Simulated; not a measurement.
CoSi2: a form to analyse

A model phase of CoSi₂ is hexagonal.

Simulated powder pattern, Mo Kα, λ = 0.71073 Å (kinematic, ideal powder, no thermal factors, no anomalous dispersion; the 18 strongest lines at most, above 1 %, up to 2θ = 45°):

```csv
2θ (°),I/Imax (%)
11.85,11
14.70,100
17.37,18
20.60,34
21.08,5.0
23.83,1.7
25.40,21
27.07,30
28.83,14
32.92,18
35.16,2.1
35.70,6.6
36.08,5.6
40.31,7.5
41.10,7.0
41.57,7.5
41.90,3.2
44.64,5.6
```

Task: What lattice and cell parameters give these lines?

Result: Centring P, a = 3.975 Å, b = 3.975 Å, c = 4.706 Å, α = 90.00°, β = 90.00°, γ = 120.00°. Lines: 11.85° (1 0 -1 0), 14.70° (1 0 -1 1), 17.37° (0002), 20.60° (1 1 -2 0), 21.08° (1 0 -1 2), 23.83° (2 0 -2 0), 25.40° (2 0 -2 1), 27.07° (1 1 -2 2), 28.83° (1 0 -1 3), 32.92° (2 1 -3 1), 35.16° (0004), 35.70° (2 0 -2 3), 36.08° (3 0 -3 0), 40.31° (3 0 -3 2), 41.10° (1 1 -2 4), 41.57° (2 1 -3 3), 41.90° (2 2 -4 0), 44.64° (3 1 -4 1). The structure behind the pattern has space group P6/mmm (No. 191); the lines alone need not fix it.

The structure was relaxed: PBE+D3(BJ), magnetic, in a state not proven the lowest. This is a model phase: the elements were set into a structure type, and it need not exist. (spglib and pymatgen; tolerance 0.01 Å.)
